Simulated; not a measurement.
AlN (rock salt, space group No. 225), the unnamed program at the PBE level (PAW), all energies at zero smearing, with the estimated change up to a 700 eV cutoff added, with one set of potentials and settings (totals compare only within such a set). Cell of 2 atoms (1 N, 1 Al): -923.922 eV.

| element | reference phase | E (eV/atom) |
|---|---|---|
| N | Pa-3, 8 atoms in the cell | -384.0325 |
| Al | Fm-3m, 1 atoms in the cell | -537.5049 |

Formation energy per atom, worked out: (-923.922 − 1×(-384.0325) − 1×(-537.5049))/2 = -1.192 eV/atom (-115 kJ per mol of atoms), at 0 K, without zero-point energy or fitted corrections.

This is a known high-pressure phase of the composition, computed here at zero pressure and temperature. Symmetry was held in the PBE relaxation; phonons on a q-mesh show no instability. The references are the lowest solids computed at this level, not always the standard phases (solids in place of the gases).

Potentials: the later of the program's two PAW sets.
